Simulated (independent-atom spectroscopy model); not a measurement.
ZrS₃: neutron scattering length density

Material: ZrS₃, density 3.609 g/cm³ (from a DFT-relaxed cell). Calculated from tabulated bound coherent scattering lengths (real part) and cross sections, with absorption scaled as 1/v; nuclear scattering only.

Input settings:

```yaml
task: "neutron"
elements: ["Zr", "S"]
counts: [1, 3]
density: 3.609   # g/cm^3
wavelength: 2.5   # A
hydrogen: "none present"
```

Wavelength 2.5 Å.

| Property | Result |
| --- | --- |
| Scattering length density | 1.82 × 10⁻⁶ Å⁻² |
| Critical q | 0.00957 Å⁻¹ |
| Absorption coefficient | 0.0286 cm⁻¹ |
| Incoherent coefficient | 0.000475 cm⁻¹ |
| N × coherent cross section (no crystal structure) | 0.110 cm⁻¹ |
| 1/e length, absorption and incoherent | 344 mm |
| X-ray scattering length density at Cu Kα (rₑNΣf₁, Henke) | 29.0 × 10⁻⁶ Å⁻² |
